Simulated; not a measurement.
BaO₂ (MoSi2 or CaC2 type, I4/mmm) at seven volumes, DFT-PBE with PAW potentials, shape and atoms relaxed at each. One row is withheld.

```tsv
V (Å³/atom)	P (GPa)	gap on the k-mesh (eV)
15.445	?	?
15.954	4.85	2.29
16.464	2.21	2.30
16.973	0.00	2.31
17.482	-1.81	2.32
17.991	-3.26	2.34
18.500	-4.32	2.37
```

Q: Fit the shown pressures and predict the withheld one.

A: P = (3/2)B₀(x^(7/2) − x^(5/2))[1 + (3/4)(B′ − 4)(x − 1)] with x = (V₀/V)^(2/3). Least squares on the six rows gives V₀ = 16.969 Å³/atom, B₀ = 65.6 GPa, B′ = 6.07. At V = 15.445, x = 1.0647 and P = 8.20 GPa. The run itself gave 8.00 GPa.

Q: Do the same for the gap.

A: A parabola in y = ln(V/V₀) gives E_g = 2.31 + (0.4)y + (3)y² eV; at y = -0.0941 the fit with unrounded coefficients gives 2.29 eV. The run gave 2.28 eV.

The workflow started from an entry of the Crystallography Open Database (COD). Its standing as an ambient phase is unchecked. The PBE relaxation kept the symmetry of its start; its stability against distortions is not shown here. Scalar-relativistic: spin–orbit coupling is off unless named, which matters more the heavier the elements.

Potentials: the later of the program's two PAW sets.
